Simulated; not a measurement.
Ti$_{2}$CH$_{2}$O$_{2}$:
```
CELL_PARAMETERS angstrom
      3.06901     0.00000     0.00000
     -1.53451     2.65784     0.00000
      0.00000     0.00000    40.00000
ATOMIC_POSITIONS crystal
  H  0.33333 0.66667 0.41530
  O  0.33333 0.66667 0.43961
  Ti 0.66667 0.33333 0.47133
  C  0.00000 0.00000 0.50000
  Ti 0.33333 0.66667 0.52867
  O  0.66667 0.33333 0.56039
  H  0.66667 0.33333 0.58470
```
Free-standing layer in the xy plane with vacuum along z and no interaction between images.

Relaxed with PBE. Special points in fractions of this cell's reciprocal vectors: Γ (0.000, 0.000, 0.000); M (0.500, 0.000, 0.000); K (0.333, 0.333, 0.000).

### Question
List the band energies nearest the Fermi level at these points for PBE in a plane-wave PAW code.

### Answer
In eV from the Fermi level; about four levels below and three above (degenerate sets whole), none deeper than 8.9 eV; … stands for higher levels left out; points with the same levels are listed once.

```
k                          below           above
-  -----------------------------  --------------
Γ        -2.25 -2.25 -0.24 -0.01  0.02 0.02 0.20
M        -4.65 -3.33 -2.74 -1.84          1.55 …
K  -6.02 -6.02 -4.28 -4.28 -3.31  0.67 0.96 0.96
```

Space group P-3m1 (M2XT2 MXene (fcc sites)-type). The layer was typed in or built on a layer type; whether it exists free-standing was not checked. The cell was relaxed with PBE under the symmetry of its start; whether a distortion lowers the energy is not shown. The run is not spin-polarised. Without spin polarisation and U, an open-shell compound can come out a false metal.

Potentials: the later of the program's two PAW sets.
